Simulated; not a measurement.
In plane-wave PAW r²SCAN, Zr₂O in the trigonal phase (R-3m; Zr on 6c, O on 3a) relaxes to a = 3.170 Å, c = 16.392 Å. Zr has 3 nearest neighbours from 2.33 Å (trigonal pyramidal); O has 6 nearest neighbours from 2.33 Å (octahedral). Its formation energy from the elements is -1.80 eV/atom, with no fitted shifts.

Electronic character: metallic (no gap).

The bulk modulus is 160 GPa. Bader charges are Zr +0.75, O -1.51 e.

The start of the workflow was typed in or built on a structure type; neither database checked (COD, Materials Project) lists it. Its standing as an ambient phase is unchecked. Symmetry was held in the r²SCAN relaxation; whether a distortion lowers the energy is not shown. No spin polarisation was allowed. The volume moved by -19 % from the start of the relaxation. The references are the lowest solids computed at this level, not always the standard phases (solids in place of the gases). Spin–orbit coupling is left out wherever it is not named.

Potentials: the earlier of the program's two PAW sets. The files were generated under PBE; for other functionals the program regenerates the frozen cores, and for LDA and PBEsol the local potential too.
